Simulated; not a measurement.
Given:

YN:
```yaml
crystal:
  lattice:
    - [0.00000, 2.45311, 2.45311]
    - [2.45311, 0.00000, 2.45311]
    - [2.45311, 2.45311, 0.00000]
  atoms:
    - { symbol: Y, position: [0.00000, 0.00000, 0.00000] }
    - { symbol: N, position: [0.50000, 0.50000, 0.50000] }
```

This is the PBE-relaxed structure.

Question: All from PBE (plane waves, PAW), unless another level is named. Estimate the electron effective mass with spin–orbit coupling.

Answer: 0.11, 0.11, 1.3 mₑ (principal values).

Question: Next, the hole effective mass with spin–orbit coupling, band 2 of 2 at the edge?

Answer: 0.23 along [100], 0.27 along [110], 0.30 along [111] (mₑ).

Question: Give the weight of the conduction-edge state by species (Voronoi cells).

Answer: Y 67 %, N 33 %.

Space group Fm-3m (rock salt). The cell was relaxed with PBE under the symmetry of its start. No spin polarisation was allowed. Spin–orbit coupling is left out wherever it is not named.

Potentials: the earlier of the program's two PAW sets.

Edges and masses are those of Kohn–Sham bands, whose gap is no quasiparticle gap.
